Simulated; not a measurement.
Mg$_{3}$SnO:
```yaml
crystal:
  lattice:
    - [4.34816, 0.00000, 0.00000]
    - [0.00000, 4.34816, 0.00000]
    - [0.00000, 0.00000, 4.34816]
  atoms:
    - { symbol: Sn, position: [0.00000, 0.00000, 0.00000] }
    - { symbol: O, position: [0.50000, 0.50000, 0.50000] }
    - { symbol: Mg, position: [0.50000, 0.50000, 0.00000] }
    - { symbol: Mg, position: [0.50000, 0.00000, 0.50000] }
    - { symbol: Mg, position: [0.00000, 0.50000, 0.50000] }
```

Relaxed with PBEsol. Special points in fractions of this cell's reciprocal vectors: Γ (0.000, 0.000, 0.000); X (0.000, 0.500, 0.000); M (0.500, 0.500, 0.000); R (0.500, 0.500, 0.500).

Question: List the band energies nearest the Fermi level at these points for plane-wave PAW PBEsol with spin–orbit coupling.

Answer: In eV from the Fermi level; about four levels below and three above (degenerate sets whole), none deeper than 8.9 eV; points with the same levels are listed once.

```
k                    below                          above
-  -----------------------  -----------------------------
Γ  -0.24 -0.24 -0.24 -0.24            0.61 0.61 0.61 0.61
X  -0.68 -0.68 -0.43 -0.43            1.84 1.84 3.13 3.13
M  -2.50 -2.50 -0.61 -0.61            0.55 0.55 2.65 2.65
R  -3.38 -3.38 -3.38 -3.38  1.59 1.59 1.59 1.59 1.59 1.59
```

Space group Pm-3m (anti-perovskite). The start of the workflow was typed in or built on a structure type; neither database checked (COD, Materials Project) lists it. Its standing as an ambient phase is unchecked. The cell was relaxed with PBEsol under the symmetry of its start; of distortions, only those at the zone centre were tested.

Potentials: the earlier of the program's two PAW sets. The files were generated under PBE; for other functionals the program regenerates the frozen cores, and for LDA and PBEsol the local potential too.
